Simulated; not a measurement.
Input:

FeP$_{4}$:
Space group C222₁ (No. 20); a = 4.937 Å, b = 10.050 Å, c = 5.437 Å, α = β = γ = 90.00°

```
atom  site  symmetry       x       y       z
----  ----  --------  ------  ------  ------
Fe      4b       .2.  0.0000  0.1752  0.2500
P       8c         1  0.3193  0.3160  0.1298
P       8c         1  0.2867  0.0194  0.1994
```
(The calculation used a cell of 10 atoms; values per cell refer to that cell.)

This is the LDA-relaxed structure.

Task: All from the unnamed program at the LDA level (PAW), unless another level is named. Predict the zero-point energy.

Result: 62.9 meV/atom.

Task: Next, the highest zone-centre frequency (without LO–TO term)?

Result: 528 cm⁻¹.

Task: Next, the bulk modulus (Birch–Murnaghan fit)?

Result: 164 GPa.

Task: Give the vibrational entropy at 300 K.

Result: 17.2 J/(K·mol of atoms).

Space group C222_1. The first step of the workflow began from a Materials Project structure, measured or hypothetical; the Crystallography Open Database files this formula in space group No. 20, but the cells were not matched. Whether it is the stable phase at ambient conditions was not checked. Symmetry was held in the LDA relaxation; phonons on a q-mesh show no instability. The run is not spin-polarised.

Potentials: the later of the program's two PAW sets.
